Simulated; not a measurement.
Given:

ZrW₂:
Space group Fd-3m, origin choice 1 (No. 227); a = 7.6541 Å, b = 7.6541 Å, c = 7.6541 Å, α = 90.00°, β = 90.00°, γ = 90.00°

| atom | site | symmetry | x | y | z |
|---|---|---|---|---|---|
| Zr | 8a | -43m | 0.0000 | 0.0000 | 0.0000 |
| W | 16d | .-3m | 0.6250 | 0.6250 | 0.6250 |
(The calculation used a cell of 6 atoms; values per cell refer to that cell.)

This is the PBE-relaxed structure.

**Question.** All from the unnamed program at the PBE level (PAW), unless another level is named. Give the density of states at the Fermi level.

**Answer.** 0.44 states/eV per atom (mean over ±0.08 eV).

**Question.** What about the formation energy from the elements (no fitted shifts)?

**Answer.** -0.15 eV/atom.

The workflow started from an entry of the Crystallography Open Database (COD). Whether it is the stable phase at ambient conditions was not checked. The PBE relaxation kept the symmetry of its start; whether a distortion lowers the energy is not shown. The run is not spin-polarised. The references are the lowest solids computed at this level, not always the standard phases. Spin–orbit coupling is left out wherever it is not named.

Potentials: the later of the program's two PAW sets.
